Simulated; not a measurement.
CdF2 (fluorite, Fm-3m) at seven volumes, DFT-LDA with PAW potentials, scaled uniformly. One row is withheld.

| V (Å³/atom) | P (GPa) | gap on the k-mesh (eV) |
|---|---|---|
| 11.273 | 15.02 | 3.37 |
| 11.645 | 9.11 | 3.25 |
| 12.017 | 4.16 | 3.13 |
| 12.388 | 0.00 | 3.02 |
| 12.760 | -3.49 | 2.92 |
| 13.132 | -6.42 | 2.81 |
| 13.503 | ? | ? |

Problem. Fit the shown pressures and predict the withheld one.

Solution. P = (3/2)B₀(x^(7/2) − x^(5/2))[1 + (3/4)(B′ − 4)(x − 1)] with x = (V₀/V)^(2/3). Least squares on the six rows gives V₀ = 12.389 Å³/atom, B₀ = 127 GPa, B′ = 4.81. At V = 13.503, x = 0.9442 and P = -8.89 GPa. The run itself gave -8.87 GPa.

Problem. Do the same for the gap.

Solution. A parabola in y = ln(V/V₀) gives E_g = 3.02 + (-3.6)y + (1)y² eV; at y = 0.0861 the fit, with its coefficients unrounded, gives 2.71 eV. The run gave 2.72 eV.

The cell was relaxed with LDA under the symmetry of its start; phonons on a q-mesh show no instability. Spin–orbit coupling is left out wherever it is not named.

Potentials: the later of the program's two PAW sets.
